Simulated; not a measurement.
**Property card for K2Sn2O3**

K₂Sn₂O₃:
```
CELL_PARAMETERS angstrom
     -4.18014     4.18014     4.18014
      4.18014    -4.18014     4.18014
      4.18014     4.18014    -4.18014
ATOMIC_POSITIONS crystal
  K  0.01835 0.50000 0.00000
  K  0.00000 0.01835 0.50000
  K  0.48165 0.48165 0.48165
  K  0.50000 0.00000 0.01835
  Sn 0.01020 0.01020 0.01020
  Sn 0.50000 0.00000 0.48980
  Sn 0.48980 0.50000 0.00000
  Sn 0.00000 0.48980 0.50000
  O  0.98330 0.25000 0.23330
  O  0.51670 0.75000 0.26670
  O  0.23330 0.98330 0.25000
  O  0.26670 0.51670 0.75000
  O  0.25000 0.23330 0.98330
  O  0.75000 0.26670 0.51670
```

Space group I2_13 (No. 199); conventional cell a = b = c = 8.3603 Å, α = β = γ = 90.00°.

Method: the unnamed program at the r²SCAN level (PAW). The cell and atoms are relaxed at this level. Other levels are named where they apply.

Cell and energy:

```json
{
  "volume_per_atom": "20.87 Å³",
  "density": "4.13 g/cm³",
  "Formation energy from the elements (no fitted shifts)": "-1.57 eV/atom"
}
```

Electronic structure:

```json
{
 "band_gap": "1.50 eV (indirect)",
 "valence_band_maximum": "at H",
 "conduction_band_minimum": "on the Γ–H line, 84 % of the way from Γ (6 equivalent valleys)",
 "smallest_direct_gap_on_the_standard_path": "1.54 eV",
 "electron_effective_mass": "0.48, 0.54, 1.8 mₑ (principal values)",
 "hole_effective_mass": "0.25 mₑ (isotropic)",
 "HSE06 gap on the r²SCAN cell": "1.86 eV",
 "Gap with spin–orbit coupling": "1.39 eV"
}
```

Mechanics:

```json
{
  "Bulk modulus (Birch–Murnaghan fit)": "26.1 GPa",
  "Pressure derivative B′": "5.6",
  "Elastic constants (relaxed ions, GPa)": "C11 = 48.7, C12 = 15.5, C44 = 20.8",
  "mechanical_stability": "stable (all eigenvalues of C positive)",
  "hill_bulk_and_shear_moduli": "26.6 and 19.0 GPa",
  "Young's modulus": "46.1 GPa",
  "Poisson's ratio": "0.21",
  "debye_temperature_from_the_elastic_constants": "256 K",
  "Piezoelectric stress constants (proper, relaxed ions, C/m²)": "e14 = e25 = e36 = 0.04"
}
```

Charges:

```json
{
 "bader_charges": "K +0.82, Sn +1.25, O -1.38 e"
}
```

The first step of the workflow began from a Materials Project structure, measured or hypothetical; the Crystallography Open Database copy checked does not list it. COD files the formula under space group No. 166. Its standing as an ambient phase is unchecked. The r²SCAN relaxation kept the symmetry of its start; whether a distortion lowers the energy is not shown. Signs of piezoelectric constants follow the polarity of the cell as given. The references are the lowest solids computed at this level, not always the standard phases (solids in place of the gases). Scalar-relativistic: spin–orbit coupling is off unless named, which matters more the heavier the elements.

Potentials: the earlier of the program's two PAW sets. The files were generated under PBE; for other functionals the program regenerates the frozen cores, and for LDA and PBEsol the local potential too.
